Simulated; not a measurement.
hypothetical GaAs (rock salt)

```xyz
2
Lattice="0.0000 2.6517 2.6517 2.6517 0.0000 2.6517 2.6517 2.6517 0.0000" Properties=species:S:1:pos:R:3 pbc="T T T"
As     0.0000     0.0000     0.0000
Ga     2.6517     2.6517     2.6517
```

The slice is a {100} plane (indices of the conventional cell) through the point (0.000, 0.000, 0.000) (fractional), spanned by u = [100] and v = [0 1 -1] in vectors of this cell: u (3.75 Å) and v (3.75 Å, at 90° to u). It covers one period; positions are fractions (u, v).

Level of theory: PBEsol (plane waves to 420 eV, PAW, scalar-relativistic). k mesh 15×15×15. Inside the PAW spheres the values are not all-electron values, and peaks at nuclei hang on which shells count as valence. GaAs was placed on the rocksalt prototype; in this space group it isn't among the measured cells at hand, so it is a hypothetical phase, unless it forms under other conditions; the measured ambient cells at hand have space group No. 216. GaAs was relaxed with its symmetry unable to fall.

Task: What is the ELF at the density minimum of the shortest As–Ga line in this plane (2.65 Å)?

Result: 0.5.

Task: The ELF has a maximum in the middle third of the As–Ga line. Where, and how high?

Result: 0.68, 1.0 Å from As.

Task: What is the valence density on the shortest As–Ga line in this plane (2.65 Å), at its minimum between the atoms?

Result: 0.32 e/Å³.

Task: Predict the map of the electron localisation function (ELF) on the slice.

Result: 
```
|xxxxx#%@@@%#+-.. ..-+#%@@@%#xxxx|
|xxxx+#@@@@%#+-:...:-+#%@@@@#+xxx|
|xxxx*%@@@@%#+-:...:-+#%@@@@%*xxx|
|xx+*%@@@@@%#+=-:::-=+#%@@@@@%*+x|
|*##%@@@@@@%*+=--:--=+*%@@@@@@%##|
|%%@@@@@@@%#*+=--:--=+*#%@@@@@@@%|
|@@@@@@@@@%*+=--:::--=+*%@@@@@@@@|
|@@@@@@@@%#+=--:::::--=+#%@@@@@@@|
|%@@@@@%%#+=---:::::---=+#%%@@@@@|
|%%%%%%#*+=---:::::::---=+*#%%%%%|
|#####**+=---:..   ..:---=+**####|
|+++++++=---:.  xxx  .:---=++++++|
|----===---:. xxxxxxx .:---===---|
|..::----:::. xxxxxxx .:::----::.|
| ...:--:::: xxxxxxxxx ::::--:...|
|  ..::::::: xxxxxxxxx :::::::.. |
| ...:--:::: xxxxxxxxx ::::--:...|
|..::----:::. xxxxxxx .:::----::.|
|----===---:. xxxxxxx .:---===---|
|+++++++=---:.  xxx  .:---=++++++|
|#####**+=---:..   ..:---=+**####|
|%%%%%%#*+=---:::::::---=+*#%%%%%|
|%@@@@@%%#+=---:::::---=+#%%@@@@@|
|@@@@@@@@%#+=--:::::--=+#%@@@@@@@|
|@@@@@@@@@%*+=--:::--=+*%@@@@@@@@|
|%%@@@@@@@%#*+=--:--=+*#%@@@@@@@%|
|*##%@@@@@@%*+=--:--=+*%@@@@@@%##|
|xx+*%@@@@@%#+=-:::-=+#%@@@@@%*+x|
|xxxx*%@@@@%#+-:...:-+#%@@@@%*xxx|
|xxxx+#@@@@%#+-:...:-+#%@@@@#+xxx|
|xxxxx#%@@@%#+-.. ..-+#%@@@%#xxxx|
|xxxxx*%@@%%#+-.   .-+#%%@@%*xxxx|
```
Scale: ten equal steps from 0.10 (start of ' ') to 0.68 (end of '@'), in the order ' .:-=+*#%@'. Values: electron localisation function (ELF). The map has 32 points along u (one character each, u = 0 at the left) and 32 along v (v = 0 in the bottom row). Points within 0.5 Å of a nucleus are blanked (x), as the pseudised field means little there.
